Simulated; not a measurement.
TiNi$_{3}$ in space group P6_3/mmc (No. 194; Ni on 6h, Ti on 2c) under volume change, DFT-PBEsol with PAW potentials, shape and atoms relaxed at each volume.

```
V (Å³/atom)  E − E(relaxed) (meV/atom)  P (GPa)
-----------  -------------------------  -------
10.258                            73.0    25.14
10.596                            30.6    15.33
10.934                             7.2     7.03
11.272                             0.0     0.00
11.610                             6.5    -5.96
11.949                            24.5   -11.01
12.287                            52.4   -15.28
```

Question: What does a third-order Birch–Murnaghan fit give for V₀, B₀ and B′?

Answer: V₀ = 11.27 Å³/atom, B₀ = 215 GPa, B′ = 4.5.

The start of the workflow was typed in or built on a structure type; the Crystallography Open Database files this formula in space group No. 194, but the cells were not matched. Its standing as an ambient phase is unchecked. The cell was relaxed with PBEsol under the symmetry of its start; its stability against distortions is not shown here. The workflow began spin-polarised and lost its moments.

Potentials: the earlier of the program's two PAW sets. The files were generated under PBE; for other functionals the program regenerates the frozen cores, and for LDA and PBEsol the local potential too.
